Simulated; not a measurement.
YCoSi2 in space group Cmcm (No. 63; Y on 4c, Co on 4c, Si on 4c, Si on 4c), r²SCAN (plane waves, PAW), all energies at zero smearing, with the estimated change up to a 700 eV cutoff added, with one set of potentials and settings (totals compare only within such a set). Cell of 8 atoms (2 Y, 2 Co, 4 Si): -20544.913 eV.

| element | reference phase | E (eV/atom) |
|---|---|---|
| Y | P6_3/mmc, 2 atoms in the cell | -3859.7274 |
| Co | Fm-3m, 1 atoms in the cell, spin-polarised | -5131.5563 |
| Si | Fd-3m, 2 atoms in the cell | -639.0665 |

Formation energy per atom, worked out: (-20544.913 − 2×(-3859.7274) − 2×(-5131.5563) − 4×(-639.0665))/8 = -0.760 eV/atom (-73 kJ per mol of atoms), at 0 K, without zero-point energy or fitted corrections.

The first step of the workflow began from a Materials Project structure, measured or hypothetical; the Crystallography Open Database copy checked does not list it. Whether it is the stable phase at ambient conditions was not checked. The cell was relaxed with r²SCAN under the symmetry of its start; whether a distortion lowers the energy is not shown. The run is not spin-polarised. The references are the lowest solids computed at this level, not always the standard phases.

Potentials: the earlier of the program's two PAW sets.
